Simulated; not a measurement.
SrHfO₃:
```yaml
crystal:
  lattice:
    - [4.15038, 0.00000, 0.00000]
    - [0.00000, 4.15038, 0.00000]
    - [0.00000, 0.00000, 4.15038]
  atoms:
    - { symbol: Sr, position: [0.50000, 0.50000, 0.50000] }
    - { symbol: Hf, position: [0.00000, 0.00000, 0.00000] }
    - { symbol: O, position: [0.00000, 0.50000, 0.00000] }
    - { symbol: O, position: [0.50000, 0.00000, 0.00000] }
    - { symbol: O, position: [0.00000, 0.00000, 0.50000] }
```

Relaxed with PBE. Special points in fractions of this cell's reciprocal vectors: Γ (0.000, 0.000, 0.000); X (0.000, 0.500, 0.000); M (0.500, 0.500, 0.000); R (0.500, 0.500, 0.500).

**Question.** List the band energies nearest the valence-band maximum at these points for DFT-PBE with PAW potentials.

**Answer.** In eV from the valence-band maximum; about four levels below and three above (degenerate sets whole), none deeper than 8.9 eV; points with the same levels are listed once.

| k | below | above |
|---|---|---|
| Γ | -0.93 -0.93 -0.93 -0.23 -0.23 -0.23 | 3.77 3.77 3.77 |
| X | -1.97 -1.97 -1.55 -0.43 -0.43 | 4.31 6.40 6.47 6.47 |
| M | -1.36 -1.36 -0.93 -0.07 | 6.40 6.40 6.62 |
| R | -3.39 -3.39 -3.39 0.00 0.00 0.00 | 6.14 6.14 6.14 |

Space group Pm-3m (cubic perovskite). The first step of the workflow began from a Materials Project structure, measured or hypothetical; the Crystallography Open Database files this formula in space group No. 221, but the cells were not matched. Its standing as an ambient phase is unchecked. Symmetry was held in the PBE relaxation; whether a distortion lowers the energy is not shown. The run is not spin-polarised. Scalar-relativistic: spin–orbit coupling is off unless named, which matters more the heavier the elements.

Potentials: the later of the program's two PAW sets.
